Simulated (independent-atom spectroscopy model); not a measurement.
Simulated survey. Each area is atoms × Dirac-Hartree-Slater cross section × dipole angular factor (unpolarised light) × TPP-2M mean free path, with flat transmission and tabulated elemental binding energies, so there are no chemical shifts. The TPP-2M gap parameter is set to 0, which shortens the paths if the solid is an insulator. Listed are full shells bound by more than 14 eV, with kinetic energy above 150 eV and area above 1 % of the strongest (a doublet is listed only if both partners pass the cuts on binding and kinetic energy, and then whole if its stronger partner passes 1 %); Auger lines and the 2s levels of N, O and F are left out, and shallow levels are bands in real solids. Conditions: photon energy 1486.7 eV, 45° between source and analyser; density 8.427 g/cm³.

Q: Every element of the compound shows at least one peak. Which elements are present, and in what ratio?

| binding energy (eV) | relative intensity |
| --- | --- |
| 20.0 | 4.9 |
| 36.0 | 1.6 |
| 63.9 | 12.7 |
| 109.8 | 3.7 |
| 142.6 | 59.1 |
| 271.0 | 19.5 |
| 286.0 | 8.8 |
| 378.6 | 6.8 |
| 405.2 | 58.3 |
| 411.9 | 40.1 |
| 618.4 | 34.3 |
| 652.6 | 16.6 |
| 772.0 | 10.2 |
| 1189.6 | 100.0 |
| 1221.9 | 65.7 |

In this model the signal per atom, relative to the largest, is 1.00 for the peak at 1189.6, 0.583 for the peak at 405.2.

A: GdCd. Assignments: 20.0 Gd 5p, 36.0 Gd 5s, 63.9 Cd 4p, 109.8 Cd 4s, 142.6 Gd 4d, 271.0 Gd 4p3/2, 286.0 Gd 4p1/2, 378.6 Gd 4s, 405.2 Cd 3d5/2, 411.9 Cd 3d3/2, 618.4 Cd 3p3/2, 652.6 Cd 3p1/2, 772.0 Cd 3s, 1189.6 Gd 3d5/2, 1221.9 Gd 3d3/2. Intensity over signal per atom gives Gd 100.0/1.00 ≈ 100, Cd 58.3/0.583 ≈ 100, in the ratio 1 : 1.
